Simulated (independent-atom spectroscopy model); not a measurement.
Microprobe k-ratios of HoAgGe

Material: HoAgGe, density 9.452 g/cm³ (from a cell in the Crystallography Open Database). Simulated microprobe data: single-scattering Monte Carlo (8000 tracks, Dirac elastic cross sections, Joy-Luo stopping), k-ratios against notional pure-element standards, absorption on the way out, no fluorescence or Coster-Kronig feeding. H to Be give no line.

Beam 15 keV at normal incidence, take-off angle 40°.

```
 line  mass share (%)  k-ratio  k / mass fraction  escaping fraction  mean depth (nm)
Ho Lα            47.8    0.438               0.92               0.96              130
Ag Lα            31.2    0.280               0.90               0.77              170
Ge Lα            21.0    0.165               0.79               0.52              200
```

Run: 0.46 s of CPU time on 1 thread of Intel(R) Xeon(R) Processor @ 2.60GHz (shared host), peak memory 0.87 GiB. The time includes the standards where they had not yet been cached.
